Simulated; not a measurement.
Input:

Gd:
```
Gd
1.0
    3.61903     0.00000     0.00000
   -1.80952     3.13417     0.00000
    0.00000     0.00000     5.79872
Gd
2
Direct
  0.33333   0.66667   0.50000
  0.66667   0.33333   0.00000
```
The run is spin-polarised.

This is the PBE-relaxed structure.

Problem. All from the unnamed program at the PBE level (PAW), unless another level is named. Estimate the magnetic order.

Solution. antiferromagnetic.

Space group P6_3/mmc (hcp (Mg type)). Symmetry was held in the PBE relaxation, as lowered by the spin order. Spin order of the final state: antiferromagnetic, chosen from 5 collinear starts compared on coarse meshes (ties went to the first, and starts can fall back to one state), not a proven ground state. Textbook magnetic order: ferromagnetic. Caveat: open 4f shells can settle in a state that is not the lowest. No Hubbard U is applied. Spin–orbit coupling is left out wherever it is not named.

Potentials: the later of the program's two PAW sets.
